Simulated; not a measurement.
```yaml
crystal:
  lattice:
    - [4.7395397999, 0.0, 0.0]
    - [0.0, 4.7395397999, 0.0]
    - [0.0, 0.0, 8.3558893893]
  atoms:
    - { symbol: Th, position: [0.5, 0.0, 0.2058] }
    - { symbol: Th, position: [0.0, 0.5, 0.7942] }
    - { symbol: Sb, position: [0.5, 0.0, 0.6497] }
    - { symbol: Sb, position: [0.0, 0.5, 0.3503] }
    - { symbol: Sb, position: [0.0, 0.0, 0.0] }
    - { symbol: Sb, position: [0.5, 0.5, 0.0] }
basis:
  ecutwfc: 420
  ecutrho_ratio: 4
kpoints:
  mp_grid: { grid: [4, 4, 2] }
hamiltonian:
  xc: pbe
scf:
  occupations: { method: gaussian, width: 0.05 }
output:
  forces: true
  stress: true
  eigenvalues: true
```

**Question.** What does this input ask for?

**Answer.** It asks for a single-point calculation of ThSb2 with PBE (scalar-relativistic), a cutoff of 420 eV (density cutoff 4 times that), a Γ-centred 4×4×2 mesh and Gaussian smearing of 0.05 eV, without spin polarisation. Forces, stress and eigenvalues are wanted.

**Question.** How large is the problem?

**Answer.** 84 valence electrons, 3635 plane waves at Γ, 16 symmetry operations and 12 irreducible k-points; it took 8 SCF iterations in all.

Launched as:
```sh
dft run input.yaml --threads 4 --pin off --max-ram 6144MiB --backend cpu --events-out ev --progress --plain --runs-dir out
```

It took about 15 core-seconds on a shared host.

The start was a prototype's sites filled with these elements; the Crystallography Open Database holds the compound in this structure.
